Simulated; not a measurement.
In DFT-r²SCAN with PAW potentials, Li in the 9R (Sm type) structure (R-3m) relaxes to a = 3.095 Å, c = 22.758 Å. Li on 6c has 12 nearest neighbours from 3.09 Å (anticuboctahedral); Li on 3a has 12 nearest neighbours from 3.09 Å (cuboctahedral).

Electronic character: metallic (no gap).

The bulk modulus is 13.0 GPa. The highest mode at Γ lies at 283 cm⁻¹.

The first step of the workflow began from a Materials Project structure, measured or hypothetical; the Crystallography Open Database files this formula in space group No. 166, but the cells were not matched. It is not the phase usual at ambient conditions (space group No. 229). The r²SCAN relaxation kept the symmetry of its start; whether a distortion lowers the energy is not shown. As this level gives no gap, phonon frequencies hold no LO–TO term and depend on the k-mesh and smearing (Fermi–Dirac, 0.1 eV here). Axis ratios of metals converge slowly with the k-mesh, so a and c are less sure than the volume.

Potentials: the earlier of the program's two PAW sets. The files were generated under PBE; for other functionals the program regenerates the frozen cores, and for LDA and PBEsol the local potential too.
